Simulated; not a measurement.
## HfAs$_{4}$Ge$_{2}$ as a free-standing sheet: computed properties

HfAs₄Ge₂:
```
CELL_PARAMETERS angstrom
      3.87047     0.00000     0.00000
     -1.93524     3.35193     0.00000
      0.00000     0.00000    46.00000
ATOMIC_POSITIONS crystal
  As 0.33333 0.66667 0.39041
  Ge 0.66667 0.33333 0.41446
  As 0.66667 0.33333 0.46722
  Hf 0.00000 0.00000 0.50000
  As 0.33333 0.66667 0.53278
  Ge 0.33333 0.66667 0.58554
  As 0.66667 0.33333 0.60959
```
Free-standing layer in the xy plane with vacuum along z and no interaction between images.

Method: PBE in a plane-wave PAW code. Lattice and atoms are relaxed at this level; other levels are named.

**Structure**

* **In-plane lattice**: a = 3.870 Å
* **Distance between the outermost nuclei**: 10.08 Å

**Electronic structure**

- Electronic character = metallic
- Work function = 4.52 eV
- Gap with spin–orbit coupling = none

Space group P-3m1 (MA2Z4 (octahedral core, outer Z over the far inner Z)-type). The layer was typed in or built on a layer type; whether it exists free-standing was not checked. The cell was relaxed with PBE under the symmetry of its start; whether a distortion lowers the energy is not shown. The run is not spin-polarised. Spin–orbit coupling is left out wherever it is not named.

Potentials: the later of the program's two PAW sets.
